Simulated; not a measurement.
**Does relaxation matter for the field gradients of GaAs with Sn replacing As?**

Start: a supercell of GaAs (zinc blende type, F-43m) built from an entry of the Crystallography Open Database (COD), with all atoms left at the host's positions.

```cif
data_Ga27SnAs26
_symmetry_space_group_name_H-M 'F-43m'
_symmetry_Int_Tables_number 216
_cell_length_a 16.9611
_cell_length_b 16.9611
_cell_length_c 16.9611
_cell_angle_alpha 90.000
_cell_angle_beta 90.000
_cell_angle_gamma 90.000
loop_
_atom_site_label
_atom_site_type_symbol
_atom_site_symmetry_multiplicity
_atom_site_Wyckoff_symbol
_atom_site_fract_x
_atom_site_fract_y
_atom_site_fract_z
Ga1 Ga 16 e 0.4167 0.0833 0.4167
Ga3 Ga 24 g 0.7500 0.0833 0.7500
Ga5 Ga 48 h 0.7500 0.9167 0.5833
Ga14 Ga 4 d 0.7500 0.7500 0.7500
Ga18 Ga 16 e 0.0833 0.5833 0.9167
Sn Sn 4 a 0.5000 0.0000 0.5000
As29 As 48 h 0.6667 0.0000 0.6667
As32 As 16 e 0.8333 0.8333 0.6667
As36 As 16 e 0.1667 0.6667 0.8333
As42 As 24 f 0.0000 0.6667 0.0000
```

One atom of each set is listed; the run and its k-mesh use a cell of 54 atoms with edges of 11.99, 11.99, 11.99 Å.

The numbers come from a DFT calculation (PBE, plane waves and PAW, scalar-relativistic, 420 eV cutoff, Γ-centred 2×2×2 k-points, Fermi–Dirac smearing 0.01 eV, cell charge -1).

The largest force at the start is 0.79 eV/Å. Relaxing the ions at fixed cell moves them by 0.060 Å at most (atom 2, Ga) and 0.021 Å rms.

```csv
site,moved (Å),first shell before,first shell after,V_zz before (10²¹ V/m²),η before
Ga1,0.060,"1 Sn at 2.45 Å, 3 As at 2.45 Å",3 As at 2.44 Å,-7.02,0.00
Ga3,0.011,4 As at 2.45 Å,4 As at 2.42–2.45 Å,0.74,0.37
Ga5,0.013,4 As at 2.45 Å,4 As at 2.45 Å,0.38,0.86
Ga18,0.003,4 As at 2.45 Å,4 As at 2.45 Å,-0.084,0.00
Sn,0.000,4 Ga at 2.45 Å,4 Ga at 2.51 Å,0.00,–
As29,0.023,4 Ga at 2.45 Å,4 Ga at 2.42–2.45 Å,-3.04,0.27
As32,0.004,4 Ga at 2.45 Å,4 Ga at 2.45 Å,0.60,0.00
As36,0.007,4 Ga at 2.45 Å,4 Ga at 2.45 Å,0.76,0.00
As42,0.005,4 Ga at 2.45 Å,4 Ga at 2.45 Å,0.27,0.56
```

Problem. How do the gradients change?

Solution. 

| site | V_zz after | η after | change of V_zz |
| --- | --- | --- | --- |
| Ga1 | -6.08 | 0.00 | +0.94 |
| Ga3 | 1.39 | 0.50 | +0.65 |
| Ga5 | -0.56 | 0.58 | – |
| Ga18 | -0.12 | 0.00 | -0.04 |
| Sn | 0.00 | – | 0.00 |
| As29 | -3.50 | 0.21 | -0.46 |
| As32 | 0.34 | 0.00 | -0.26 |
| As36 | 0.58 | 0.00 | -0.18 |
| As42 | -0.34 | 0.68 | – |

The largest change of V_zz along a kept axis is on Ga1, from -7.02 to -6.08. In per cent, |V_zz| changes by -13 to +87 on Ga, -44 to +15 on As (all sites that start above 0.5). On Ga5, As42 the largest principal value lies along another axis in the second run, so the two V_zz can't be compared directly. Other sites without a gradient aren't listed.

The defect repeats with the cell of 54 atoms, so it feels its images: sites between two images don't show the values beside a lone defect, and zeros or small values of η there can come from the images' arrangement. A uniform background compensates the cell's charge.
Before: Without spin–orbit coupling (the program notes it for Sn) the gradients can shift by some per cent, and by up to a factor of two, as the program warns. With a gap of 0.3 eV on this mesh, small gradients can still move by 0.1 × 10²¹ V/m² or more as the k-mesh gets denser. The neighbours have not yet relaxed around the defect (largest force 0.79 eV/Å), so a real crystal will differ.
After: The relaxation keeps the site symmetry -43m of the start, so the impurity can't leave its site; a start off the site could end lower. With a gap of 0.2 eV on this mesh, small gradients can still move by 0.1 × 10²¹ V/m² or more as the k-mesh gets denser.

Of two timed runs behind this (inputs of 54 atoms), the shorter needed 79 s of wall time and the longer 2.5 min, on 4 threads of Arm Neoverse V2. Launch command: `dft run input.yaml --threads 4 --pin off --max-ram 8192MiB --backend cpu --events-out ev --progress --plain --runs-dir out`. The machines were shared, so the times are rough. The program was a development build.
